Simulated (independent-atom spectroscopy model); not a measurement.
## Photoelectron survey of InSb

Material: InSb, density 5.78 g/cm³ (nominal value). Peak areas are calculated for a homogeneous solid (computed cross sections, dipole angular factors, TPP-2M paths, tabulated binding energies of the elements, no chemical shifts). The TPP-2M gap parameter is 0.2 eV. Listed are full shells bound by more than 14 eV, with kinetic energy above 150 eV and area above 1 % of the strongest (a doublet is listed only if both partners pass the cuts on binding and kinetic energy, and then whole if its stronger partner passes 1 %); Auger lines and the 2s levels of N, O and F are left out, and shallow levels are bands in real solids.

Input settings:

```yaml
task: "xps"
elements: ["In", "Sb"]
counts: [1, 1]
density: 5.78   # g/cm^3
photon_energy: 1486.7   # eV
source_analyser_angle: 54.7   # deg
valence_electrons: 8
tpp_gap_parameter: 0.2   # eV
```

Conditions: photon energy 1486.7 eV, 54.7° between source and analyser.

| binding energy (eV) | assignment | relative intensity |
| --- | --- | --- |
| 16.9 | In 4d5/2 | 11.5 |
| 17.7 | In 4d3/2 | 8.0 |
| 32.1 | Sb 4d5/2 | 15.8 |
| 33.3 | Sb 4d3/2 | 11.0 |
| 73.5 | In 4p | 20.5 |
| 95.6 | Sb 4p | 23.7 |
| 122.9 | In 4s | 6.1 |
| 153.2 | Sb 4s | 6.8 |
| 443.9 | In 3d5/2 | 86.8 |
| 451.4 | In 3d3/2 | 59.7 |
| 528.2 | Sb 3d5/2 | 100.0 |
| 537.5 | Sb 3d3/2 | 68.6 |
| 665.3 | In 3p3/2 | 50.1 |
| 703.2 | In 3p1/2 | 23.8 |
| 766.4 | Sb 3p3/2 | 49.7 |
| 812.7 | Sb 3p1/2 | 23.0 |
| 827.2 | In 3s | 15.3 |
| 940.0 | Sb 3s | 14.1 |

Q: How do the shares of the listed intensity compare with the atomic fractions?

A: Sb: 52.6 % of the intensity, 50.0 % of the atoms; In: 47.4 % of the intensity, 50.0 % of the atoms. Subshell cross sections and mean free paths differ from peak to peak.
